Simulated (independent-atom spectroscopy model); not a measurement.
# X-ray reflectivity of TiO₂ / Si

Calculated: specular X-ray reflectivity by Parratt recursion with Névot-Croce roughness and Henke factors; no beam divergence or background; θ is the grazing angle of incidence, not 2θ. Photon energy 17479.3 eV; layers from the top.

| layer | density (g/cm³) | thickness (nm) | roughness of its top (nm) |
| --- | --- | --- | --- |
| TiO₂ | 3.84 | 9.61 | 0.27 |
| Si | 2.33 | substrate | 0.19 |

| θ (°) | log₁₀ R |
| --- | --- |
| 0.1 | -0.02 |
| 0.15 | -0.74 |
| 0.2 | -1.65 |
| 0.25 | -2.69 |
| 0.3 | -2.51 |
| 0.35 | -2.64 |
| 0.4 | -3.20 |
| 0.45 | -3.81 |
| 0.5 | -3.49 |
| 0.55 | -3.52 |
| 0.6 | -3.95 |
| 0.65 | -4.57 |
| 0.7 | -4.21 |
| 0.75 | -4.13 |
| 0.8 | -4.46 |
| 0.85 | -5.15 |
| 0.9 | -4.84 |
| 0.95 | -4.65 |
| 1 | -4.88 |
| 1.05 | -5.58 |
| 1.1 | -5.43 |
| 1.15 | -5.11 |
| 1.2 | -5.26 |
| 1.25 | -5.90 |
| 1.3 | -6.03 |
| 1.35 | -5.57 |
| 1.4 | -5.61 |
| 1.45 | -6.15 |
| 1.5 | -6.68 |
| 1.55 | -6.03 |
| 1.6 | -5.97 |
| 1.65 | -6.40 |
| 1.7 | -7.36 |
| 1.75 | -6.52 |
| 1.8 | -6.34 |
| 1.85 | -6.65 |
| 1.9 | -7.84 |
| 1.95 | -7.06 |
| 2 | -6.72 |
| 2.05 | -6.92 |
| 2.1 | -7.92 |
| 2.15 | -7.67 |
| 2.2 | -7.13 |
| 2.25 | -7.22 |
| 2.3 | -7.96 |
| 2.35 | -8.43 |
| 2.4 | -7.56 |
| 2.45 | -7.54 |
| 2.5 | -8.07 |

The reflectivity stays below one half from 0.15° on. Away from its ends the grid shows 11 minima deeper than 0.02 in log₁₀ R, and log₁₀ R is -8.1 at 2.5°.
